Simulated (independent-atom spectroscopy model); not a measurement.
**X-ray fluorescence of Ta₂O₅**

Material: Ta₂O₅, density 8.2 g/cm³ (nominal value). Simulated primary fluorescence of a thick homogeneous sample (Sherman equation, xraylib cascade cross sections); no secondary enhancement or detector response. Only a fixed set of main lines is modelled (Kα, Kβ; from Sc Lℓ, Lη, Lα, Lβ1-4,6,15, Lγ1-3; from Gd Mα and Mβ, which are rough), and Siegbahn partners within 80 eV are merged at their weighted mean. Lines under 1 keV or 0.3 % are left out.

Input settings:

```yaml
task: "xrf"
elements: ["Ta", "O"]
counts: [2, 5]
density: 8.2   # g/cm^3
photon_energy: 12.0   # keV
incidence_angle: 60   # deg
take_off_angle: 40   # deg
```

Conditions: 12 keV photons, incidence 60°, take-off 40° from the surface.

```
energy (keV)  assignment  relative intensity  depth (μm)
       1.709    Ta Mα1,2                 3.6        0.60
       1.766       Ta Mβ                0.77        0.38
       7.173       Ta Lℓ                 3.9         2.4
       8.140    Ta Lα1,2               100.0         2.9
       8.428       Ta Lη                 1.7         3.0
       9.213      Ta Lβ4                 8.2         3.3
       9.316      Ta Lβ6                 1.3         3.3
       9.343      Ta Lβ1                69.7         3.3
       9.488      Ta Lβ3                10.7         3.4
       9.651   Ta Lβ2,15                21.0         3.4
      10.895      Ta Lγ1                10.1         2.6
      11.251    Ta Lγ2,3                 3.3         2.3
```

The depth is the 1/e sampling depth of each line in this geometry.

No peak is listed for O: its lines are not excited, lie outside the range or fall under the cut.
